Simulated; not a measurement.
Given:

TePb:
```xyz
2
Lattice="0.0000 3.5620 3.5620 3.5620 0.0000 3.5620 3.5620 3.5620 0.0000" Properties=species:S:1:pos:R:3 pbc="T T T"
Te     5.3430     5.3430     5.3430
Pb     0.0000     0.0000     0.0000
```

This is the LDA-relaxed structure.

Problem. All from LDA in a plane-wave PAW code, unless another level is named. Predict the static dielectric constant ε0 (ions relaxed, cell fixed).

Solution. 12.8.

Problem. And the Born charges (a third of the trace)?

Solution. Te -1.99, Pb +1.99 e.

Problem. Predict the electronic dielectric constant ε∞ (DFPT).

Solution. 10.4.

Space group F-43m (zinc blende). The cell is a constructed one: a structure type filled with these elements; neither database checked (COD, Materials Project) lists it. It is not the phase usual at ambient conditions (space group No. 225). The cell was relaxed with LDA under the symmetry of its start. At this level the phase is mechanically unstable. Spin–orbit coupling is left out wherever it is not named.

Potentials: the later of the program's two PAW sets.
